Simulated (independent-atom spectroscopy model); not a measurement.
Calculated for a thin film: kinematic factor at the mean atomic weight, Rutherford cross section in the laboratory frame with L'Ecuyer screening, area = atoms × cross section. Energy loss, isotope splitting and nuclear resonances are left out, resolution is ideal, and atoms about as light as the ion give no peak. Conditions: 2.3 MeV ⁴He ions, scattering angle 170°.

**Question.** Which composition gives this spectrum?

```
energy (keV)  relative intensity
         834                 6.4
        1301                 6.1
        1756                11.6
        2049               100.0
```

In this model the signal per atom, relative to the largest, is 0.0182 for the peak at 834, 0.0606 for the peak at 1301, 0.232 for the peak at 1756, 1.00 for the peak at 2049.

A. Ba₂Co₂Si₂O₇
B. Ba₂CoSi₂O₇
C. Ba₂Co₃Si₂O₁₄
D. Ba₂Co₃Si₃O₅

**Answer.** B. Assignments: 834 O, 1301 Si, 1756 Co, 2049 Ba. Intensity over signal per atom gives O 6.4/0.0182 ≈ 350, Si 6.1/0.0606 ≈ 100, Co 11.6/0.232 ≈ 50, Ba 100.0/1.00 ≈ 100, in the ratio 7 : 2 : 1 : 2.
